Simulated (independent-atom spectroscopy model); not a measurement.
Simulated without chemical shifts from Dirac-Slater cross sections, dipole angular factors and TPP-2M paths; analyser transmission is flat. The TPP-2M gap parameter is set to 0, which shortens the paths if the solid is an insulator. Listed are full shells bound by more than 14 eV, with kinetic energy above 150 eV and area above 1 % of the strongest (a doublet is listed only if both partners pass the cuts on binding and kinetic energy, and then whole if its stronger partner passes 1 %); Auger lines and the 2s levels of N, O and F are left out, and shallow levels are bands in real solids. Conditions: photon energy 1486.7 eV, 90° between source and analyser; density 5.516 g/cm³.

Task: Which composition gives this spectrum?

| binding energy (eV) | relative intensity |
| --- | --- |
| 23.1 | 5.3 |
| 24.4 | 2.7 |
| 40.4 | 17.4 |
| 41.9 | 12.2 |
| 43.8 | 3.0 |
| 103.3 | 26.3 |
| 155.8 | 26.2 |
| 157.7 | 18.1 |
| 169.4 | 7.8 |
| 298.8 | 35.5 |
| 310.6 | 18.0 |
| 392.0 | 15.0 |
| 401.6 | 4.4 |
| 573.0 | 100.0 |
| 583.4 | 68.6 |
| 820.8 | 49.0 |
| 870.8 | 22.1 |
| 1006.0 | 14.5 |

In this model the signal per atom, relative to the largest, is 0.355 for the peak at 298.8, 1.00 for the peak at 573.0, 0.133 for the peak at 401.6.

A. Y₂Te₃N
B. Y₂Te₂N
C. Y₂Te₃N₂
D. Y₃Te₃N

Result: D. Assignments: 23.1 Y 4p3/2, 24.4 Y 4p1/2, 40.4 Te 4d5/2, 41.9 Te 4d3/2, 43.8 Y 4s, 103.3 Te 4p, 155.8 Y 3d5/2, 157.7 Y 3d3/2, 169.4 Te 4s, 298.8 Y 3p3/2, 310.6 Y 3p1/2, 392.0 Y 3s, 401.6 N 1s, 573.0 Te 3d5/2, 583.4 Te 3d3/2, 820.8 Te 3p3/2, 870.8 Te 3p1/2, 1006.0 Te 3s. Intensity over signal per atom gives Y 35.5/0.355 ≈ 100, Te 100.0/1.00 ≈ 100, N 4.4/0.133 ≈ 33, in the ratio 3 : 3 : 1.
